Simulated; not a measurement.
Mg2Si (antifluorite type, space group Fm-3m)

```
Mg2Si
1.0
    0.00000     6.36484     6.36484
    3.18242     0.00000     3.18242
    3.18242     3.18242     0.00000
Si Mg
2 4
Direct
  0.00000   0.00000   0.00000
  0.50000   0.00000   0.00000
  0.12500   0.25000   0.25000
  0.62500   0.25000   0.25000
  0.37500   0.75000   0.75000
  0.87500   0.75000   0.75000
```

In this cell atom 5 (Mg, nearest neighbour Si at 2.756 Å; its periodic images, 4.5 Å or more away, move with it) is moved by s along Cartesian x, unit vector (1.000, 0.000, 0.000); all other atoms and the cell stay fixed.

Method: PBE (plane waves to 420 eV, PAW, scalar-relativistic). k mesh 7×7×7 (Γ-centred), Fermi-Dirac smearing 0.05 eV. Energies are smeared free energies. As the smearing reaches across the gap at some points, energies and forces of such displacements shift with the k mesh and the smearing. Mg2Si was relaxed with its symmetry unable to fall. The zero of ΔE is the undisplaced structure. The last digit holds for this mesh only.

| s (Å) | ΔE (meV/cell) |
|---|---|
| -0.550 | 684.7 |
| -0.440 | 430.8 |
| -0.330 | 239.0 |
| -0.220 | 105.2 |
| -0.110 | 26.1 |
| 0.000 | 0.0 |
| 0.110 | 26.0 |
| 0.220 | 104.7 |
| 0.330 | 237.8 |
| 0.440 | withheld |
| 0.550 | 682.6 |

Task: Fit a polynomial form (powers 2, 3, 4) to the given rows and predict ΔE at s = 0.440.

Result: Least squares on the 10 given rows: ΔE = (2151)·s² + (-7.193)·s³ + (361.0)·s⁴, in meV/cell with s in Å; root-mean-square residual 0.21 meV/cell. At 0.440 the fit gives 429.4 meV/cell; the calculation gives 428.7 meV/cell, so the interpolation is off by 0.7 (+0.2 %). The quadratic term alone would give 416.4 meV/cell.

(A displaced cell: forces are minus the slopes of the energy, force constants its curvatures, and phonons follow from these.)
